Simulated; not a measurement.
How far is this TiTlB8 from the hull?

Computed with DFT PBE+D3(BJ), scalar-relativistic, plane waves, PAW. Settings: cutoff 420 eV, Γ-centred meshes spaced at most about 0.3 Å⁻¹, and about 0.25 Å⁻¹ or finer for metals (2π included), Gaussian smearing. No spin polarisation.

Formation energies are uncorrected and refer to the elements' standard structures at the same level.

Temperature and zero-point effects are left out. These runs have no spin–orbit coupling, which can matter for Tl.

The competitors are the elements and 4 reference phases of this chemical system (from databases or known types: Ti3B4, Ti3Tl, TiB, TiB2), relaxed at the same level; other known phases may be missing.

The candidate was reached from: two kinds of sheet stacked in turn.

```yaml
crystal:
  lattice:
    - [3.02066, 0.00000, 0.00000]
    - [-1.51033, 2.61597, 0.00000]
    - [0.00000, 0.00000, 12.36307]
  atoms:
    - { symbol: Ti, position: [0.00000, 0.00000, 0.00000] }
    - { symbol: Tl, position: [0.33333, 0.66667, 0.50000] }
    - { symbol: B, position: [0.33333, 0.66667, 0.88242] }
    - { symbol: B, position: [0.66667, 0.33333, 0.86942] }
    - { symbol: B, position: [0.33333, 0.66667, 0.11758] }
    - { symbol: B, position: [0.66667, 0.33333, 0.13059] }
    - { symbol: B, position: [0.66667, 0.33333, 0.28101] }
    - { symbol: B, position: [0.00000, 0.00000, 0.29362] }
    - { symbol: B, position: [0.66667, 0.33333, 0.71899] }
    - { symbol: B, position: [0.00000, 0.00000, 0.70638] }
```

The lowest competing mixture at this composition:

| phase | space group | source | share of atoms | ΔE_f (eV/atom) |
| --- | --- | --- | --- | --- |
| Tl | - | element | 0.1000 | 0.000 |
| B | - | element | 0.6000 | 0.000 |
| TiB2 | P6/mmm (No. 191) | Materials Project | 0.3000 | -1.148 |

Problem. What are the hull's energy here, the candidate's formation energy and its margin?

Solution. The hull lies at -0.344 eV/atom, the weighted sum of the last column. The candidate has 0.224 eV/atom, which is 0.57 eV/atom above it. The candidate matches no cell in the subsets of the Crystallography Open Database and the Materials Project at hand. A phase this far over the hull is unlikely to be made. It holds B–B nets (shortest 1.75 Å).
